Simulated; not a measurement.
The relaxed structure here is a generated cell of Nb: the first start was made by a random draw of sites in a space group, and the end was not matched to a known phase here, so it may be hypothetical. Known forms of Nb include space group No. 229.

A relaxed structure of Nb. These are PBEsol (plane waves to 420 eV, PAW, scalar-relativistic) values and carry that method's errors.

```xyz
2
Lattice="0.0000 2.2865 5.0097 1.5927 0.0000 5.0097 1.5927 2.2865 0.0000" Properties=species:S:1:pos:R:3 pbc="T T T"
Nb     1.5927     2.2865     6.3640
Nb     1.5927     2.2865     3.6554
```

**Question.** Find the space group and the Wyckoff positions (tolerance 0.01 Å).

**Answer.** Space group Fmmm (No. 69); a = 3.1855 Å, b = 4.5730 Å, c = 10.0194 Å, α = 90.00°, β = 90.00°, γ = 90.00°

| atom | site | symmetry | x | y | z |
|---|---|---|---|---|---|
| Nb | 8i | mm2 | 0.0000 | 0.0000 | 0.3648 |

**Question.** Give the shortest distances between elements (the closest pairs, up to four, under 3.6 Å).

**Answer.** Nb–Nb 2.71 Å.

```yaml
volume_per_atom: 18.24 Å³
band_gap: zero (metallic)
Density of states at the Fermi level: about 0.94 states/eV/atom (0.05 eV Fermi–Dirac broadening, 18×18×18 k-mesh)
```

No spin polarisation in the result.

The run could not lower the symmetry of its start; a shaken copy of this end point relaxes with PBEsol to Im-3m (No. 229), 0.36 eV/atom lower.
